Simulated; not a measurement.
BiBrO: relaxation

input.yaml:

```yaml
crystal:
  lattice:
    - [3.975012, 0.0, 0.0]
    - [0.0, 3.975012, 0.0]
    - [0.0, 0.0, 7.528106]
  atoms:
    - { symbol: Bi, position: [0.0, 0.5, 0.17] }
    - { symbol: Bi, position: [0.5, 0.0, 0.83] }
    - { symbol: O, position: [0.0, 0.0, 0.0] }
    - { symbol: O, position: [0.5, 0.5, 0.0] }
    - { symbol: Br, position: [0.0, 0.5, 0.645] }
    - { symbol: Br, position: [0.5, 0.0, 0.355] }
  symmetry: { tolerance: 0.0003 }
kpoints:
  mp_grid: { grid: [5, 5, 3], shift: [0, 0, 0] }
magnetization:
  spin_polarized: false
scf:
  occupations: { method: fermi_dirac, width: 0.0212 }
  mixing: { preconditioner: resta }
hamiltonian:
  pseudopotentials: { kind: paw }
  xc: r2scan
basis:
  ecutwfc: 500
output:
  forces: true
  stress: true
  eigenvalues: true
relax:
  max_steps: 40
  cell: {}
```

Launch command:

```bash
dft run input.yaml --threads 1 --pin off --max-ram 2560MiB --backend cpu --events-out ev --progress --plain --runs-dir out
```

Origin of the cell: a known structure type with other elements, at an estimated volume, so it need not be a known compound.

Output (shortened):

```
SCF iter   1: F=—  HF=-31546.959436 eV  Δρ=6.74e-3  dr2=6.73e-2  dr2_τ=1.10e-1
SCF iter   2: F=—  HF=-31547.022396 eV  Δρ=3.71e-3  dr2=1.15e-2  dr2_τ=1.63e-3  defer=22
SCF iter   3: F=—  HF=-31547.022835 eV  Δρ=1.41e-3  dr2=2.80e-3  dr2_τ=2.88e-4  defer=22
SCF iter   4: F=—  HF=-31547.022700 eV  Δρ=5.65e-4  dr2=2.98e-4  dr2_τ=3.16e-5  defer=22
SCF iter   5: F=—  HF=-31547.022696 eV  Δρ=1.03e-4  dr2=8.57e-6  dr2_τ=8.65e-7  defer=22
SCF iter   6: F=—  HF=-31547.022715 eV  Δρ=1.91e-5  dr2=3.40e-7  dr2_τ=2.85e-8  defer=22
SCF iter   7: F=-31547.022715 eV  HF=-31547.022715 eV  Δρ=2.88e-6  dr2=9.82e-9  dr2_τ=5.29e-10
relax step   1: F+E_penalty+E_count = -31547.022715 eV  Δ(F+E_penalty+E_count) = +0.000e0 eV  max|allowed force component| = 1.164e0 eV/Å  Δτ_max = 0.0000 Å  P = +0.252 GPa  Ω = 118.949 Å³  ( […]
relax step   2: F+E_penalty+E_count = -31546.993574 eV  Δ(F+E_penalty+E_count) = +2.914e-2 eV  max|allowed force component| = 1.603e0 eV/Å  Δτ_max = 0.1988 Å  P = +1.373 GPa  Ω = 125.819 Å³ […]
relax step   3: F+E_penalty+E_count = -31547.156034 eV  Δ(F+E_penalty+E_count) = -1.333e-1 eV  max|allowed force component| = 1.045e-1 eV/Å  Δτ_max = 0.0862 Å  P = +0.288 GPa  Ω = 122.484 Å³ […]
relax step   4: F+E_penalty+E_count = -31547.194448 eV  Δ(F+E_penalty+E_count) = -3.841e-2 eV  max|allowed force component| = 1.031e-1 eV/Å  Δτ_max = 0.0292 Å  P = +0.445 GPa  Ω = 124.228 Å³ […]
relax step   5: F+E_penalty+E_count = -31547.229396 eV  Δ(F+E_penalty+E_count) = -3.495e-2 eV  max|allowed force component| = 1.697e-2 eV/Å  Δτ_max = 0.0594 Å  P = +0.192 GPa  Ω = 127.263 Å³ […]
relax step   6: F+E_penalty+E_count = -31547.239958 eV  Δ(F+E_penalty+E_count) = -1.056e-2 eV  max|allowed force component| = 1.829e-2 eV/Å  Δτ_max = 0.0471 Å  P = -0.026 GPa  Ω = 130.329 Å³ […]
relax step   7: F+E_penalty+E_count = -31547.240448 eV  Δ(F+E_penalty+E_count) = -4.904e-4 eV  max|allowed force component| = 5.202e-3 eV/Å  Δτ_max = 0.0045 Å  P = +0.005 GPa  Ω = 130.743 Å³ […]
relax step   8: F+E_penalty+E_count = -31547.246565 eV  Δ(F+E_penalty+E_count) = -6.116e-3 eV  max|allowed force component| = 4.053e-3 eV/Å  Δτ_max = 0.0000 Å  P = +0.047 GPa  Ω = 130.743 Å³  stress off target by 1.27e-1 GPa […]
relax step   9: F+E_penalty+E_count = -31547.246688 eV  Δ(F+E_penalty+E_count) = -1.234e-4 eV  max|allowed force component| = 1.042e-2 eV/Å  Δτ_max = 0.0132 Å  P = +0.006 GPa  Ω = 131.494 Å³ […]
relax step  10: F+E_penalty+E_count = -31547.246695 eV  Δ(F+E_penalty+E_count) = -6.720e-6 eV  max|allowed force component| = 1.099e-3 eV/Å  Δτ_max = 0.0008 Å  P = +0.001 GPa  Ω = 131.536 Å³ […]
relax step  11: F+E_penalty+E_count = -31547.246899 eV  Δ(F+E_penalty+E_count) = -2.041e-4 eV  max|allowed force component| = 1.028e-3 eV/Å  Δτ_max = 0.0000 Å  P = -0.000 GPa  Ω = 131.536 Å³  stress off target by 3.12e-3 GPa […]
SCF 11 converged in 6 iterations: F = -31547.246899 eV  dr2 = 2.70e-11
basis re-selected at this cell: Δ(F+E_penalty+E_count) = -2.041e-4 eV, ΔP = -0.001 GPa vs the last step (what re-selecting the basis moved, of the pressure what is left beyond the Pulay corre […]
SCF converged after 6 iterations
Free energy (F): -31547.246899 eV
Harris-Foulkes:  -31547.246899 eV  (|F-HF|=3.64e-11)
Internal energy: -31547.246899 eV  (E = F + TS)
E sigma→0 (E₀):  -31547.246899 eV
Fermi energy:    7.723930 eV
--- Per-component energies (eV) ---
  E_band       = -311.085918
  E_kinetic    = 1220.164932
  E_local      = -6082.108859  (includes V_loc(G=0)·N_el)
  E_nonlocal   = 1366.535073
  E_hartree    = 2290.365845
  E_xc         = -932.719717
  E_vxc        = -755.329393  (∫ρ·V_xc dr)
  E_paw        = -26237.137497  (= ΣΔE_a)
  E_vpaw       = -686.855078  (= ΣTr[D̂ρ^β])
  E_aug_tail   = 0.001414  (compensation charges beyond the density's cutoff)
  E_vtau       = 45.774059  (kinetic-family band-sum trace: ∫τ·v_τ [+ j·A + Jᵃ·Aᵃ] dr)
  E_ewald      = -3173.718914
  E_core_change = 1.370825  (= ΣΔE_core)
  E_smearing   = -0.000000  (= −TS)
  Σ components = -31547.246899   (vs F -31547.246899, Δ=0.00e0)
--- Forces (eV/Å), atoms counted from 1 ---
  atom   1  Bi     0.000000     0.000000     0.001028
  atom   2  Bi     0.000000     0.000000    -0.001028
  atom   3  O     -0.000000     0.000000     0.000000
  atom   4  O     -0.000000     0.000000    -0.000000
  atom   5  Br     0.000000     0.000000     0.000235
  atom   6  Br     0.000000     0.000000    -0.000235
  max |Σ_I F_I| component: 2.17e-19 eV/Å
--- Stress (GPa, compression-positive) ---
       -0.001791       0.000000       0.000000
        0.000000      -0.001791       0.000000
        0.000000       0.000000       0.003122
  P = ⅓ Tr σ = -0.0002 GPa (-0.002 kbar)
--- Relaxed structure (9 steps of the walk, 8 accepted, 2 SCFs on fresh bases) ---
  F+E_penalty+E_count = -31547.246899 eV   max|allowed force component| = 1.028e-3 eV/Å   (the final SCF, on the basis selected at the relaxed cell)
  cell:  # Å, volume = 131.5361 Å³
    - [3.925630, 0.0, 0.0]
    - [0.0, 3.925630, 0.0]
    - [0.0, 0.0, 8.535445]
  atoms:
    - { symbol: Bi, position: [0.0, 0.5, 0.146086] }
    - { symbol: Bi, position: [0.5, 0.0, 0.853914] }
    - { symbol: O, position: [0.0, 0.0, 0.0] }
    - { symbol: O, position: [0.5, 0.5, 0.0] }
    - { symbol: Br, position: [0.0, 0.5, 0.668586] }
    - { symbol: Br, position: [0.5, 0.0, 0.331414] }
```

Caveats: no dispersion correction, so spacings can come out too large where layers or molecules are weakly bound; no spin-orbit coupling, though heavy elements are present; the relaxation held the start's symmetry, so the end may be a saddle point.

The run took 110 s of wall time on 1 CPU thread(s) of a shared host, from the program's own first density.
